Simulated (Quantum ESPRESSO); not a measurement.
Field gradients of BaH2 from a PBE PAW density (pw.x of a modified build of Quantum ESPRESSO, JTH datasets) with the all-electron reconstruction of Petrilli and co-workers, 30 Ha, k-mesh 4×6×3 through Γ:

```xyz
12
Lattice="6.7920 0.0000 0.0000 0.0000 4.1680 0.0000 0.0000 0.0000 7.8580" Properties=species:S:1:pos:R:3 pbc="T T T"
H      0.1971     1.0420     1.4256
H      3.1989     3.1260     5.3546
H      3.5931     1.0420     2.5034
H      6.5949     3.1260     6.4324
Ba     1.7685     1.0420     6.9746
Ba     1.6275     3.1260     3.0456
Ba     5.1645     1.0420     4.8124
Ba     5.0235     3.1260     0.8834
H      4.3839     1.0420     7.2995
H      5.8041     3.1260     3.3705
H      0.9879     1.0420     4.4875
H      2.4081     3.1260     0.5585
```
The cell was made here from an entry of the Crystallography Open Database (unchecked): atoms relaxed with PBE in the measured cell (PBE without dispersion, pw.x of Quantum ESPRESSO, symmetry kept).  Stability against distortions was not tested.

Vzz is the sum of three terms, each taken along its main axis: the smooth valence density, the ions (nucleus and frozen core) with the augmentation charges of all other spheres, and the all-electron minus smooth density in the atom's own sphere. The split hangs on the datasets.  Cores are frozen. Ba had no test against all-electron runs. Spin–orbit coupling is left out, a limit on Ba.

```csv
site,smooth valence density,ions and other spheres,own sphere,Vzz (a.u.)
"Ba (atoms 5, 6, 7, 8)",0.010,-0.005,(withheld),(withheld)
```

### Question
Fill in the missing entries.

### Answer

- Ba (atoms 5, 6, 7, 8), own sphere: 0.545
- Ba (atoms 5, 6, 7, 8), Vzz (a.u.): 0.550
